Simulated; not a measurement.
Input file for the program:

Input:
```yaml
crystal:
  lattice:
    - [0.0, 2.9797885465, 2.9797885465]
    - [2.9797885465, 0.0, 2.9797885465]
    - [2.9797885465, 2.9797885465, 0.0]
  atoms:
    - { symbol: In, position: [0.0, 0.0, 0.0] }
    - { symbol: P, position: [0.75, 0.75, 0.75] }
kpoints:
  mp_grid: { grid: [8, 8, 8] }
  band_path:
    path:
      - [[0.0, 0.0, 0.0], [0.5, 0.0, 0.5], [0.625, 0.25, 0.625]]  # Γ-X-U
      - [[0.375, 0.375, 0.75], [0.0, 0.0, 0.0], [0.5, 0.5, 0.5], [0.5, 0.25, 0.75], [0.5, 0.0, 0.5]]  # K-Γ-L-W-X
      - [VBM, CBM]
    npoints: 18
basis: { xc_grid: 2 }
hamiltonian:
  xc: pbe
  pseudopotentials: { paw: { folder: ./paw }, kind: paw }
scf:
  n_extra_bands: 8
  convergence: { dr2_threshold: 0.0000000001 }
  occupations: { method: fixed }
checkpoint: { write: static.run }
output:
  forces: true
  stress: true
  eigenvalues: true
  cutoff_correction: 700 eV
  dos:
    e_range: [-15.0, 12.0]
    de: 0.05
    nscf_kmesh: { grid: [12, 12, 12] }
    projected: { site_lists: { cell: [In, P] } }
```

Output (shortened):

```
Pseudopotential: In, paw, valence charge 13
Pseudopotential: P, paw, valence charge 5
Functional definition: PBE
Crystal: 2 atoms, lattice volume = 52.916 Å³
Basis set: ecut = 420 eV, 1037 PW (Γ), exchange–correlation on 60×60×60 points (8 copies of the dense FFT grid, shifted against one another)
Bands: 17, of which v1, the nominal top of the filled ones, is band 9 counted from 1 (8 counted from 0)
Symmetry: 24 space group operations
Space group: F-43m (ITA 216), of the structure as read, at distance tolerance 3.8e-5 Å
k-points: 29 of 512 (time reversal used)
SCF iter   1: F=—  HF=-6354.282279 eV  |F-HF|=—  |Δ(HF+E_count)|=         —  Δρ=3.29e-2  dr2=8.35e-1  ethr=3.10e-3  ⟨swp⟩=4.9  Hψ=2355  notcnv=0  defer=167
preconditioner: auto → none
SCF iter   2: F=—  HF=-6354.083875 eV  |F-HF|=—  |Δ(HF+E_count)|=   1.98e-1  Δρ=1.53e-2  dr2=9.24e-2  ethr=3.10e-3  ⟨swp⟩=2.8  Hψ=870  notcnv=0  defer=164
SCF iter   3: F=—  HF=-6354.074495 eV  |F-HF|=—  |Δ(HF+E_count)|=   9.38e-3  Δρ=6.17e-3  dr2=1.51e-2  ethr=5.13e-4  ⟨swp⟩=2.5  Hψ=585  notcnv=0  defer=170
SCF iter   4: F=—  HF=-6354.074623 eV  |F-HF|=—  |Δ(HF+E_count)|=   1.28e-4  Δρ=9.55e-4  dr2=3.26e-4  ethr=8.42e-5  ⟨swp⟩=3.3  Hψ=734  notcnv=0  defer=170
SCF iter   5: F=—  HF=-6354.074554 eV  |F-HF|=—  |Δ(HF+E_count)|=   6.85e-5  Δρ=2.32e-4  dr2=1.32e-5  ethr=1.81e-6  ⟨swp⟩=2.0  Hψ=724  notcnv=0  defer=169
SCF iter   6: F=—  HF=-6354.074574 eV  |F-HF|=—  |Δ(HF+E_count)|=   1.97e-5  Δρ=2.62e-5  dr2=2.54e-7  ethr=7.33e-8  ⟨swp⟩=2.8  Hψ=636  notcnv=0  defer=139
SCF iter   7: F=—  HF=-6354.074571 eV  |F-HF|=—  |Δ(HF+E_count)|=   2.74e-6  Δρ=2.70e-6  dr2=3.35e-9  ethr=1.41e-9  ⟨swp⟩=2.0  Hψ=750  notcnv=0  defer=94
SCF iter   8: F=-6354.074571 eV  HF=-6354.074571 eV  |F-HF|=3.64e-11  |Δ(HF+E_count)|=   4.07e-9  Δρ=2.90e-7  dr2=4.49e-11  ethr=1.00e-12  ⟨swp⟩=10.4  Hψ=3667  notcnv=0
SCF 1 converged in 8 iterations: F = -6354.074571 eV  dr2 = 4.49e-11
NSCF: frozen V_eff on 16 k-points
NSCF: frozen V_eff on 16 k-points
NSCF: frozen V_eff on 14 k-points
NSCF: frozen V_eff on 2 k-points
NSCF: frozen V_eff on 2 k-points
NSCF: frozen V_eff on 2 k-points
NSCF: frozen V_eff on 2 k-points
NSCF: frozen V_eff on 2 k-points
NSCF: frozen V_eff on 2 k-points
NSCF: frozen V_eff on 129 k-points
NSCF: frozen V_eff on 72 k-points
SCF converged after 8 iterations
Free energy (F): -6354.074571 eV
Harris-Foulkes:  -6354.074571 eV  (|F-HF|=3.64e-11)
Internal energy: -6354.074571 eV  (E = F + TS)
E sigma→0 (E₀):  -6354.074571 eV
Estimated correction to a cutoff of 700 eV: -0.001194 eV
Fermi energy:    6.410864 eV
--- Per-component energies (eV) ---
  E_band       = -60.591142
  E_kinetic    = 286.160950
  E_local      = -1361.096183  (includes V_loc(G=0)·N_el)
  E_nonlocal   = 359.525488
  E_hartree    = 545.041873
  E_xc         = -214.826550
  E_vxc        = -149.123080  (∫ρ·V_xc dr)
  E_paw        = -4768.363683  (= ΣΔE_a)
  E_vpaw       = -286.142086  (= ΣTr[D̂ρ^β])
  E_aug_tail   = 0.000141  (compensation charges beyond the density's cutoff)
  E_ewald      = -1200.516606
  E_smearing   =  0.000000  (= −TS)
  E_closure    =  0.000000  (closes the sum)
  Σ components = -6354.074571   (vs F -6354.074571, Δ=0.00e0)
  [band-id]    e_kinetic+e_local+e_nonlocal+2·e_hartree+e_vxc+e_vpaw+e_augmentation_tail = -60.591024   (vs E_band -60.591142, Δ=1.18e-4)
--- Forces (eV/Å), atoms counted from 1 ---
  atom   1  In     0.00000000     0.00000000     0.00000000
  atom   2  P      0.00000000     0.00000000     0.00000000
  max |Σ_I F_I| component: 9.25e-17 eV/Å
--- Stress (GPa, compression-positive) ---
       -0.005831       0.000000       0.000000
        0.000000      -0.005831       0.000000
        0.000000       0.000000      -0.005831
  P = ⅓ Tr σ = -0.0058 GPa (-0.058 kbar)
--- Band table (eV; the first three rows and the last of 29) ---
  k-point 0: bands = ["-7.6838", "-7.6838", "-7.6838", "-7.5553", "-7.5553", "-4.7751", "6.4109", "6.4109", "6.4109", "6.8514", "10.4968", "10.4968", "10.4968", "14.7649", "15.7448", "15.7448", "17.4890"]
  k-point 1: bands = ["-7.6989", "-7.6775", "-7.6775", "-7.5552", "-7.5552", "-4.6106", "4.8603", "6.2402", "6.2402", "7.8687", "10.6105", "10.7566", "10.7566", "15.1485", "15.1485", "15.5341", "16.9831"]
  k-point 2: bands = ["-7.7340", "-7.6641", "-7.6641", "-7.5530", "-7.5530", "-4.1523", "3.0630", "5.8967", "5.8967", "8.0626", "11.1642", "11.1642", "11.5894", "14.9317", "14.9317", "15.4443", "18.4691"]
  k-point 28: bands = ["-7.8104", "-7.6334", "-7.6025", "-7.5720", "-7.5424", "-2.5501", "1.0119", "3.6630", "3.7183", "10.5856", "10.6958", "11.8526", "12.6161", "16.2137", "17.4607", "18.1905", "18.1916"]
```

Cost: very roughly 9 core-seconds on shared cores.

The PBE relaxation kept the symmetry of its start. Scalar-relativistic: spin–orbit coupling is off unless named, which matters more the heavier the elements.

Potentials: the earlier of the program's two PAW sets.

The program is a plane-wave DFT code.
